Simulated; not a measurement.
Crystals of one structure type (CsCl type), relaxed and computed with r²SCAN (plane waves, PAW).

```json
[
 {"crystal": "CsCl", "a (Å)": "4.140", "gap (eV)": "5.91", "B₀ by P(V) fit (GPa)": "18.3", "ΔH_f (eV/atom)": "-2.19"},
 {"crystal": "CsBr", "a (Å)": "…", "gap (eV)": "…", "B₀ by P(V) fit (GPa)": "…", "ΔH_f (eV/atom)": "…"},
 {"crystal": "CsI", "a (Å)": "4.611", "gap (eV)": "4.51", "B₀ by P(V) fit (GPa)": "12.1", "ΔH_f (eV/atom)": "-1.78"},
 {"crystal": "TlBr", "a (Å)": "3.996", "gap (eV)": "2.33", "B₀ by P(V) fit (GPa)": "24.6", "ΔH_f (eV/atom)": "-0.97"}
]
```

Problem. Complete the blanks.

Solution. 
- CsBr, a (Å): 4.324
- CsBr, gap (eV): 5.19
- CsBr, B₀ by P(V) fit (GPa): 15.4
- CsBr, ΔH_f (eV/atom): -2.03

All cells were relaxed under the symmetry of their starts (and spin orders); stability against distortions was not tested throughout. Scalar-relativistic: spin–orbit coupling is off unless named, which matters more the heavier the elements.

Potentials: the later of the program's two PAW sets.

Formation energies count from the lowest solids of the elements computed at the same level, not from gases.
